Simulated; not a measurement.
# How far is this SiMo₃ from the hull?

All numbers below come from DFT PBE, scalar-relativistic, plane waves, PAW. Settings: cutoff 420 eV, Γ-centred meshes spaced at most about 0.3 Å⁻¹, and about 0.25 Å⁻¹ or finer for metals (2π included), Gaussian smearing. No spin polarisation.

Energies over the elements count from the elements' standard structures at the same level, with no fitted energy shifts.

All energies are static (0 K, no zero-point motion).

The competitors are the elements and 5 reference phases of this chemical system (from databases or known types: Si2Mo, Si2Mo3, Si3Mo5, SiMo, SiMo3), relaxed at the same level; other known phases may be missing.

The candidate was reached from: random cell.

```cif
data_structure
_symmetry_space_group_name_H-M 'R-3m:H'
_symmetry_Int_Tables_number 166
_cell_length_a 5.0485
_cell_length_b 5.0485
_cell_length_c 12.9147
_cell_angle_alpha 90.000
_cell_angle_beta 90.000
_cell_angle_gamma 120.000
_cell_volume 285.06
loop_
_atom_site_label
_atom_site_type_symbol
_atom_site_symmetry_multiplicity
_atom_site_Wyckoff_symbol
_atom_site_fract_x
_atom_site_fract_y
_atom_site_fract_z
_atom_site_occupancy
Si1 Si 3 a 0.00000 0.00000 0.00000 1
Mo1 Mo 9 d 0.83333 0.66667 0.16667 1
```

Question: Is it stable, and against what?

Answer: Not the lowest form: another structure of the same formula lies lower. Its formation energy is 1.578 eV/atom. The lowest competing phase at this composition is this:

```json
{"phase": "SiMo3", "space group": "Pm-3n (No. 223)", "source": "Materials Project", "share of atoms": "1.0000", "ΔE_f (eV/atom)": "-0.317"}
```

The candidate lies 1.90 eV/atom above this phase. The candidate matches no cell in the subsets of the Crystallography Open Database and the Materials Project at hand. The margin is far too high for a likely synthesis.
